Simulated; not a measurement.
According to the unnamed program at the LDA level (PAW), P in the fcc (Cu type) structure (Fm-3m) relaxes to a = 3.816 Å. P has 12 nearest neighbours from 2.70 Å (cuboctahedral).

Electronic character: metallic (no gap).

The bulk modulus is 108 GPa. The relaxed-ion elastic constants in GPa are C11 = 42.9, C12 = 136, C44 = -25.9.

The start of the workflow was typed in or built on a structure type; neither database checked (COD, Materials Project) lists it. It is not the phase usual at ambient conditions (space group No. 64). Symmetry was held in the LDA relaxation. At this level the phase is mechanically unstable. As this level gives no gap, shear constants depend on the k-mesh and smearing (Fermi–Dirac, 0.1 eV here).

Potentials: the earlier of the program's two PAW sets. The files were generated under PBE; for other functionals the program regenerates the frozen cores, and for LDA and PBEsol the local potential too.
